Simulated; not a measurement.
**How far is this BiTe₅ from the hull?**

The calculation used DFT PBE, scalar-relativistic, plane waves, PAW. All cells share a 420 eV cutoff and Γ-centred k meshes spaced at most about 0.3 Å⁻¹ (about 0.25 or finer for metals, 2π included). No spin polarisation.

The zero of energy is the elements' standard structures at the same level; no fitted shifts are applied.

These are static total energies at zero pressure. No dispersion correction is applied, so the spacing and binding between layers, chains or molecules are poorly described (Bi2Te3 R-3m). These runs have no spin–orbit coupling, which can matter for Bi and Te. In BiTe5 P6/mmm an odd number of electrons in the primitive cell allows no gap without spin; a larger cell or a magnetic state could open one. The reference form of Te is held partly by dispersion forces, which this level lacks.

The competitors are the elements and 6 reference phases of this chemical system (from databases or known types: Bi2Te, Bi2Te3, Bi4Te3, Bi8Te9, BiTe, BiTe3), relaxed at the same level; other known phases may be missing.

The candidate was reached from: GdNi5 type (P6/mmm).

```cif
data_structure
_symmetry_space_group_name_H-M 'P6/mmm'
_symmetry_Int_Tables_number 191
_cell_length_a 6.2191
_cell_length_b 6.2191
_cell_length_c 5.7523
_cell_angle_alpha 90.000
_cell_angle_beta 90.000
_cell_angle_gamma 120.000
_cell_volume 192.67
loop_
_atom_site_label
_atom_site_type_symbol
_atom_site_symmetry_multiplicity
_atom_site_Wyckoff_symbol
_atom_site_fract_x
_atom_site_fract_y
_atom_site_fract_z
_atom_site_occupancy
Bi1 Bi 1 a 0.00000 0.00000 0.00000 1
Te1 Te 3 g 0.00000 0.50000 0.50000 1
Te2 Te 2 c 0.33333 0.66667 0.00000 1
```

**Question.** Into what would it decompose?

**Answer.** Its formation energy is 0.457 eV/atom. The lowest competing mixture at this composition is this:

```csv
phase,space group,source,share of atoms,ΔE_f (eV/atom)
Te,-,element,0.5833,0.000
Bi2Te3,R-3m (No. 166),COD,0.4167,-0.241
```

The mixture lies at -0.100 eV/atom, and the candidate lies 0.56 eV/atom above it. The candidate matches no cell in the subsets of the Crystallography Open Database and the Materials Project at hand. A phase this far over the hull is unlikely to be made. It has the CaCu5 type.
